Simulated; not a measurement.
CoW (rock salt), relaxed with PBE (plane waves, PAW): a = 4.8762 Å, b = 4.8762 Å, c = 4.8762 Å, α = 90.00°, β = 90.00°, γ = 90.00°.

```
Item                  Value
--------------------  -----
ΔH_f (eV/atom)         0.84
B₀ by P(V) fit (GPa)    234
```

Task: The same phase is relaxed and computed with r²SCAN in the same code. What are the cell and these values now?

Result: a = 4.835 Å, b = 4.835 Å, c = 4.835 Å, α = 90.00°, β = 90.00°, γ = 90.00°.

- ΔH_f (eV/atom) = 1.03
- B₀ by P(V) fit (GPa) = 250

Typed or built starts, not in the databases checked: CoW, rock salt. Began spin-polarised and lost the moments: CoW, rock salt with PBE; CoW, rock salt with r²SCAN. All cells were relaxed under the symmetry of their starts (and spin orders); stability against distortions was not tested throughout. Spin–orbit coupling is left out wherever it is not named.

Potentials: the earlier of the program's two PAW sets.

The program is a plane-wave DFT code.

Formation energies count from the lowest solids of the elements computed at the same level, not from gases.
